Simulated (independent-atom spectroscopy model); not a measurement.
# Neutron scattering length density of DyRh₂

Material: DyRh₂, density 11.848 g/cm³ (from a cell in the Crystallography Open Database). Calculated from tabulated bound coherent scattering lengths (real part) and cross sections, with absorption scaled as 1/v; nuclear scattering only. The compound holds a resonant absorber, so the scattering length and the 1/v rule are uncertain.

Wavelength 2.5 Å.

- Scattering length density: 5.56 × 10⁻⁶ Å⁻²
- Absorption coefficient: 34.6 cm⁻¹
- Incoherent coefficient: 1.07 cm⁻¹
- N × coherent cross section (no crystal structure): 0.864 cm⁻¹
- 1/e length, absorption and incoherent: 0.281 mm
- X-ray scattering length density at Cu Kα (rₑNΣf₁, Henke): 80.0 × 10⁻⁶ Å⁻²
